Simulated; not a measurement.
Given:

MgInGaO4:
```cif
data_Ga3In3Mg3O12
_chemical_formula_sum 'In3 Ga3 Mg3 O12'
_space_group_name_H-M_alt 'R3m :H'
_space_group_IT_number 160
_space_group_name_Hall 'R 3 -2"'
_cell_length_a 3.34400
_cell_length_b 3.34400
_cell_length_c 25.29822
_cell_angle_alpha 90.000
_cell_angle_beta 90.000
_cell_angle_gamma 120.000
loop_
_atom_site_label
_atom_site_type_symbol
_atom_site_symmetry_multiplicity
_atom_site_Wyckoff_symbol
_atom_site_fract_x
_atom_site_fract_y
_atom_site_fract_z
_atom_site_occupancy
In1 In 3 a 0.00000 0.00000 0.99797 1
Ga1 Ga 3 a 0.00000 0.00000 0.21237 1
Mg1 Mg 3 a 0.00000 0.00000 0.78447 1
O1 O 3 a 0.00000 0.00000 0.13509 1
O2 O 3 a 0.00000 0.00000 0.87603 1
O3 O 3 a 0.00000 0.00000 0.28858 1
O4 O 3 a 0.00000 0.00000 0.70548 1
```
(The calculation used a cell of 7 atoms; values per cell refer to that cell.)

This is the PBEsol-relaxed structure.

All from PBEsol in a plane-wave PAW code, unless another level is named. Give the hole effective mass.

1.3, 4.1, 15 mₑ (principal values).

What about the electron effective mass?

0.24 mₑ (isotropic).

What about the band gap?

2.07 eV (indirect).

What about the formation energy from the elements (no fitted shifts)?

-2.03 eV/atom.

Next, the weight of the conduction-edge state by species (Voronoi cells)?

O 56 %, In 19 %, Ga 18 %, Mg 8 %.

The cell is a constructed one: a structure type filled with these elements; neither database checked (COD, Materials Project) lists it. Its standing as an ambient phase is unchecked. The cell was relaxed with PBEsol under the symmetry of its start; of distortions, only those at the zone centre were tested. The references are the lowest solids computed at this level, not always the standard phases (solids in place of the gases). Scalar-relativistic: spin–orbit coupling is off unless named, which matters more the heavier the elements.

Potentials: the earlier of the program's two PAW sets. The files were generated under PBE; for other functionals the program regenerates the frozen cores, and for LDA and PBEsol the local potential too.
